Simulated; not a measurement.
Data:

SnTe:
```xyz
2
Lattice="2.2450 1.2962 3.7739 -2.2450 1.2962 3.7739 0.0000 -2.5923 3.7739" Properties=species:S:1:pos:R:3 pbc="T T T"
Sn     0.0000     0.0000     2.7015
Te     0.0000     0.0000     8.6203
```

This is the r²SCAN-relaxed structure. Tensor components refer to the Cartesian frame of this cell.

Task: All from the unnamed program at the r²SCAN level (PAW), unless another level is named. Give the Hill bulk and shear moduli.

Result: 31.0 and 19.9 GPa.

Task: And the piezoelectric stress constants (proper, relaxed ions, C/m²)?

Result: e15 = e24 = -4.48, e16 = e21 = 0.20, e22 = -0.20, e31 = e32 = -0.67, e33 = -3.38.

Space group R3m. The cell is a constructed one: a structure type filled with these elements; neither database checked (COD, Materials Project) lists it. It is not the phase usual at ambient conditions (space group No. 225). The r²SCAN relaxation kept the symmetry of its start; of distortions, only those at the zone centre were tested. Spin–orbit coupling is left out wherever it is not named.

Potentials: the later of the program's two PAW sets.
